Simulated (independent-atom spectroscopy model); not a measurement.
**Yb₃Ge₈: ion backscattering**

Material: Yb₃Ge₈, density 7.55 g/cm³ (from a DFT-relaxed cell). Calculated for a thin film: kinematic factor at the mean atomic weight, Rutherford cross section in the laboratory frame with L'Ecuyer screening, area = atoms × cross section. Energy loss, isotope splitting and nuclear resonances are left out, resolution is ideal, and atoms about as light as the ion give no peak.

Input settings:

```yaml
task: "rbs"
elements: ["Yb", "Ge"]
counts: [3, 8]
density: 7.55   # g/cm^3
ion: "Li"
ion_energy: 3.0   # MeV
scattering_angle: 170   # deg
```

Conditions: 3 MeV ⁷Li ions, scattering angle 170°.

```tsv
energy (keV)	assignment	relative intensity	kinematic factor	cross section (b/sr)
2042	Ge	55.4	0.6807	1.32
2554	Yb	100.0	0.8513	6.33
```
